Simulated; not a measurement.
Monolayer TiP4Si2 (MA2Z4 (octahedral core, outer Z over the far inner Z)-type, P-3m1 in the vacuum cell, 7 atoms) is relaxed with DFT-r²SCAN+D4 with PAW potentials. What in-plane lattice and thickness result?

a = 3.524 Å; 9.20 Å between the outermost nuclei.

Electronic character: metallic. Work function: 5.22 eV.

The layer was typed in or built on a layer type; whether it exists free-standing was not checked. Symmetry was held in the r²SCAN+D4 relaxation; its stability against distortions is not shown here. No spin polarisation was allowed.

Potentials: the later of the program's two PAW sets.
